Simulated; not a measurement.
Cd:
```yaml
crystal:
  lattice:
    - [1.60277, 0.92536, 2.36893]
    - [-1.60277, 0.92536, 2.36893]
    - [0.00000, -1.85073, 2.36893]
  atoms:
    - { symbol: Cd, position: [0.00000, 0.00000, 0.00000] }
```

Relaxed with PBEsol. Special points in fractions of this cell's reciprocal vectors: Γ (0.000, 0.000, 0.000); T (0.500, 0.500, 0.500); H2 (0.732, 0.268, 0.500); H0 (0.500, -0.268, 0.268); L (0.500, 0.000, 0.000); S0 (0.384, -0.384, 0.000); S2 (0.616, 0.000, 0.384); F (0.500, 0.000, 0.500).

Question: List the band energies nearest the Fermi level at these points for the unnamed program at the PBEsol level (PAW).

Answer: In eV from the Fermi level; about four levels below and three above (degenerate sets whole), none deeper than 8.9 eV; … stands for higher levels left out; points with the same levels are listed once.

```json
[
 {"k": "Γ", "below": "-8.82 -8.57 -8.57", "above": "12.85 …"},
 {"k": "T", "below": "-8.11 -8.11 -1.82", "above": "0.10 …"},
 {"k": "H2", "below": "-8.57 -8.10", "above": "1.96 2.14 …"},
 {"k": "L", "below": "-8.33 -8.14 -2.59 -1.58", "above": "…"},
 {"k": "S0", "below": "-8.52 -8.37 -8.22", "above": "0.52 0.93 …"},
 {"k": "F", "below": "-8.28 -8.12 -8.03 -0.84", "above": "1.63 …"}
]
```

Space group R-3m (simple rhombohedral). The workflow started from a Materials Project entry (that database holds measured and hypothetical structures alike); the Crystallography Open Database copy checked does not list it. It is not the phase usual at ambient conditions (space group No. 194). The PBEsol relaxation kept the symmetry of its start; whether a distortion lowers the energy is not shown. Scalar-relativistic: spin–orbit coupling is off unless named, which matters more the heavier the elements.

Potentials: the later of the program's two PAW sets.
